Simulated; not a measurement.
GePd:
```cif
data_GePd
_chemical_formula_sum 'Pd1 Ge1'
_space_group_name_H-M_alt 'P 1'
_space_group_IT_number 1
_cell_length_a 3.11819
_cell_length_b 3.11819
_cell_length_c 3.11819
_cell_angle_alpha 90.000
_cell_angle_beta 90.000
_cell_angle_gamma 90.000
loop_
_space_group_symop_operation_xyz
  'x, y, z'
loop_
_atom_site_label
_atom_site_type_symbol
_atom_site_fract_x
_atom_site_fract_y
_atom_site_fract_z
_atom_site_occupancy
Pd1 Pd 0.00000 0.00000 0.00000 1
Ge1 Ge 0.50000 0.50000 0.50000 1
```

Relaxed with PBEsol.

Question: Decompose the optical modes at the zone centre into irreducible representations, and say which are infrared and Raman allowed.

Answer: Point group m-3m: Γ_opt = T1u. Infrared: T1u. Raman: none.

Question: Assign frequencies (DFPT, plane-wave PAW PBEsol).

Answer: T1u 115 cm⁻¹.

Space group Pm-3m (CsCl type). A made-up cell: these elements were put on the sites of a structure type; neither database checked (COD, Materials Project) lists it. COD files the formula under space group No. 62. Its standing as an ambient phase is unchecked. The cell was relaxed with PBEsol under the symmetry of its start; its stability against distortions is not shown here. No spin polarisation was allowed. As this level gives no gap, phonon frequencies hold no LO–TO term and depend on the k-mesh and smearing (Fermi–Dirac, 0.1 eV here).

Potentials: the earlier of the program's two PAW sets. The files were generated under PBE; for other functionals the program regenerates the frozen cores, and for LDA and PBEsol the local potential too.
